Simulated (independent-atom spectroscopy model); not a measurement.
## SnI₂: photoelectron survey

Material: SnI₂, density 5.118 g/cm³ (from a DFT-relaxed cell). Simulated without chemical shifts from Dirac-Slater cross sections, dipole angular factors and TPP-2M paths; analyser transmission is flat. The TPP-2M gap parameter is set to 0, which shortens the paths if the solid is an insulator. At this photon energy non-dipole terms are ignored and TPP-2M is extrapolated. Listed are full shells bound by more than 14 eV, with kinetic energy above 150 eV and area above 1 % of the strongest (a doublet is listed only if both partners pass the cuts on binding and kinetic energy, and then whole if its stronger partner passes 1 %); Auger lines and the 2s levels of N, O and F are left out, and shallow levels are bands in real solids.

Input settings:

```yaml
task: "xps"
elements: ["Sn", "I"]
counts: [1, 2]
density: 5.118   # g/cm^3
photon_energy: 5414.7   # eV
source_analyser_angle: 54.7   # deg
valence_electrons: 18
tpp_gap_parameter: 0.0   # eV
```

Conditions: photon energy 5414.7 eV, 54.7° between source and analyser.

Peaks as binding energy (eV) (assignment, relative intensity): 23.9 (Sn 4d5/2, 1.2), 24.9 (Sn 4d3/2, 0.90), 48.9 (I 4d5/2, 4.3), 50.6 (I 4d3/2, 3.1), 83.6 (Sn 4p, 6.7), 123.0 (I 4p, 17.8), 137.1 (Sn 4s, 2.9), 186.0 (I 4s, 7.3), 484.9 (Sn 3d5/2, 8.8), 493.2 (Sn 3d3/2, 6.3), 619.3 (I 3d5/2, 25.2), 630.8 (I 3d3/2, 18.1), 714.6 (Sn 3p3/2, 21.8), 756.5 (Sn 3p1/2, 12.0), 875.0 (I 3p3/2, 53.0), 884.7 (Sn 3s, 12.5), 931.0 (I 3p1/2, 29.1), 1072.0 (I 3s, 28.1), 3929.0 (Sn 2p3/2, 61.0), 4156.0 (Sn 2p1/2, 29.9), 4465.0 (Sn 2s, 16.3), 4557.0 (I 2p3/2, 100.0), 4852.0 (I 2p1/2, 40.8), 5188.0 (I 2s, 13.1).

Problem. How do the shares of the listed intensity compare with the atomic fractions?

Solution. I: 65.3 % of the intensity, 66.7 % of the atoms; Sn: 34.7 % of the intensity, 33.3 % of the atoms. Subshell cross sections and mean free paths differ from peak to peak.
